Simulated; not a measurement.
The relaxed structure here is a generated cell of Si2W: the first start was made by placing the elements on the sites of a structure type, and the end was not matched to a known phase here, so it may be hypothetical. Known forms of Si2W include space group No. 139.

One stationary structure of Si2W. All values below come from r2SCAN (plane waves to 500 eV, PAW, scalar-relativistic).

```
CELL_PARAMETERS angstrom
      2.88582     0.00000     0.00000
     -1.44291     2.49920     0.00000
      0.00000     0.00000    11.91224
ATOMIC_POSITIONS crystal
  W  0.33333 0.66667 0.25000
  W  0.66667 0.33333 0.75000
  Si 0.33333 0.66667 0.58062
  Si 0.66667 0.33333 0.08062
  Si 0.66667 0.33333 0.41938
  Si 0.33333 0.66667 0.91938
```

Question: Find the space group and the Wyckoff positions (tolerance 0.01 Å).

Answer: Space group P6₃/mmc (No. 194); a = 2.886 Å, b = 2.886 Å, c = 11.912 Å, α = 90.00°, β = 90.00°, γ = 120.00°

```
atom  site  symmetry       x       y       z
----  ----  --------  ------  ------  ------
W       2c      -6m2  0.3333  0.6667  0.2500
Si      4f       3m.  0.6667  0.3333  0.0806
```

Question: Give the shortest distances between elements (the closest pairs, up to four, under 3.6 Å).

Answer: Si–Si 2.54 Å; Si–W 2.62 Å; W–W 2.89 Å.

- Volume per atom = 14.32 Å³
- Density = 9.28 g/cm³
- Band gap = no gap (metallic)
- Density of states at the Fermi level = about 0.83 states/eV/atom (0.05 eV Fermi–Dirac broadening, 18×18×4 k-mesh)

No spin polarisation in the result. A magnetic state may lie lower.

The run could not lower the symmetry of its start; a shaken copy of this end point relaxes with r2SCAN to P6₃/mmc (No. 194), 0.29 eV/atom lower.
